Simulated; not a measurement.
**FeF3 (ReO3-type structure)**

Level of theory: DFT, PBE+U (U_eff = 4 eV on Fe 3d), scalar-relativistic, collinear spin; plane waves to 420 eV with PAW datasets, Γ-centred 6×6×3 mesh, 0.05 eV Gaussian smearing; PAW files: the program's generated set soft_2.

```
CELL_PARAMETERS angstrom
3.90541 0.00000 3.90541
0.00000 3.90541 3.90541
0.00000 0.00000 7.81081
ATOMIC_POSITIONS crystal
Fe 0.00000 0.00000 0.00000
F 0.50000 0.00000 0.75000
F 0.00000 0.00000 0.25000
F 0.00000 0.50000 0.75000
Fe 0.00000 0.00000 0.50000
F 0.50000 0.00000 0.25000
F 0.00000 0.00000 0.75000
F 0.00000 0.50000 0.25000
```

This is a trial structure; measured cells of the compound in the Crystallography Open Database are in space groups R-3c, Fd-3m. The ideal cubic cell shuts out tilts of the octahedra, which such structures often take.

Magnetic state: antiferromagnetic, site spin moments Fe 4.01, -4.01 μB.

The cell has space group Pm-3m (read at 0.01 Å). In it the stress is 0.00, 0.00, 0.00, 0.00, 0.00, 0.00 GPa and the largest force component 0.000 eV/Å. Each change below starts from this cell, without further relaxation. Stress is in GPa, positive in compression, in the order xx, yy, zz, yz, xz, xy; energies are counted from the cell above.

Question: What happens when atom 2 (F) is moved by 0.20 Å along x?

Answer: The energy changes by 324.8 meV per cell, and the force on it along the shift is -3.630 eV/Å (−F/u = 18.15 eV/Å²). Stress: 5.13, 0.42, 0.42, 0.00, 0.00, 0.00.
```
atom  Fx (eV/Å)      Fy      Fz
 Fe1      0.078   0.000   0.000
  F2     -3.630   0.000   0.000
  F3      0.235   0.000  -0.520
  F4      0.235  -0.520   0.000
 Fe5      2.307   0.000   0.000
  F6      0.305   0.000   0.000
  F7      0.235   0.000   0.520
  F8      0.235   0.520   0.000
```
In a harmonic crystal the energy would rise by −½F·u = ½ × 18.15 × 0.20² eV = 363.0 meV, close to the run's value; the rest is anharmonic or numerical.

Question: A single strain component, atoms carried along, gave the stress 5.31, 0.64, 0.64, 0.00, 0.00, 0.00. Which component, and about how large?

Answer: An engineering strain of -2 % in xx; the energy changes by 38.4 meV per cell.

Question: All atoms and the cell are disturbed at random:
```
CELL_PARAMETERS angstrom
3.94811 0.03805 3.85057
0.03927 3.85805 3.84935
0.00737 0.00493 7.69377
ATOMIC_POSITIONS crystal
Fe 0.01839 0.99142 0.99610
F 0.50352 0.03218 0.73011
F 0.01528 0.00385 0.20773
F 0.00420 0.50194 0.75507
Fe 0.02624 0.99212 0.50775
F 0.44311 0.95521 0.31052
F 0.98685 0.02741 0.71731
F 0.00241 0.49588 0.27541
```
Give the energy change, the stress and the forces.

Answer: 2810.5 meV per cell; stress 13.54, 6.81, 30.13, 1.59, -3.07, -1.18 GPa. 
| atom | Fx (eV/Å) | Fy | Fz |
| --- | --- | --- | --- |
| Fe1 | 0.186 | 0.152 | -4.367 |
| F2 | 0.163 | -0.347 | -0.624 |
| F3 | -0.349 | 0.275 | 5.782 |
| F4 | -0.692 | -0.832 | -0.568 |
| Fe5 | -5.434 | 0.068 | -7.914 |
| F6 | 7.051 | -0.067 | -0.760 |
| F7 | -0.992 | 0.153 | 9.574 |
| F8 | 0.068 | 0.599 | -1.123 |

With a Hubbard U or exact exchange the result depends on the state in which the open shell ends, and a lower one can't be excluded. Site moments are of spin, integrated over atomic spheres.

Run times: 4 timed runs behind this (inputs of 8 atoms) took 6.8 to 65 s of wall time each, on 2 threads of Arm Neoverse V2. Launch command: `dft run input.yaml --threads 2 --pin off --max-ram 2662MiB --backend cpu --events-out ev --progress --plain --runs-dir out`. The hosts were shared, and the program was a development build.
